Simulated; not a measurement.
One crystal and one scan (frozen-phonon scan) at two levels, r2SCAN (plane waves to 500 eV, PAW, scalar-relativistic) and PBE (plane waves to 420 eV, PAW, scalar-relativistic), each from its own relaxed cell and on its own mesh. The cell shown is that of r2SCAN.

Starting cell, TaN (rock salt):

```xyz
4
Lattice="0.0000 4.3959 4.3959 2.1980 2.1980 4.3959 2.1980 2.1980 0.0000" Properties=species:S:1:pos:R:3 pbc="T T T"
N      0.0000     0.0000     0.0000
N      2.1980     4.3959     2.1980
Ta     2.1980     2.1980     2.1980
Ta     2.1980     4.3959     4.3959
```

The atoms are displaced by Q × the pattern below (from a DFPT mode at X = (0.5, 0.5, 0.0), largest move 1; Q in Å), at fixed cell. It is one choice among 2 degenerate patterns. (q is in reciprocal vectors of the primitive cell; the cell shown is doubled to hold the pattern.)

| atom | x | y | z |
|---|---|---|---|
| N1 | 0.000 | -1.000 | 0.000 |
| N2 | 0.000 | 1.000 | 0.000 |
| Ta3 | 0.000 | 0.847 | 0.000 |
| Ta4 | 0.000 | -0.847 | 0.000 |

Spin-orbit coupling is left out, though Ta is heavy. TaN is run without spin polarisation. TaN was relaxed with its symmetry unable to fall. The PAW data are the program's earlier set. This is a high-temperature form of TaN. With partly filled bands, energies and forces of such displacements shift with the k mesh and the smearing. Percentages come from the unrounded values.

Results of r2SCAN:

- Lattice constant a (Å): 4.396
- Depth of the well (fit) (meV/cell): 86
- Shape of the curve: a double well: the undisplaced structure is a maximum between two minima

**Question.** Estimate the PBE values.

**Answer.** 
```tsv
quantity	PBE	r2SCAN − PBE
Lattice constant a (Å)	4.416	-0.020 (-0.5 %)
Depth of the well (fit) (meV/cell)	55	+31 (+56 %)
```

r2SCAN gives the higher value for: depth of the well. r2SCAN gives the lower value for: lattice constant a. Both give the same shape of the curve: a double well: the undisplaced structure is a maximum between two minima. Neither level is exact: the differences show how much the result hangs on the functional.

(A displaced cell: forces are minus the slopes of the energy, force constants its curvatures, and phonons follow from these.)
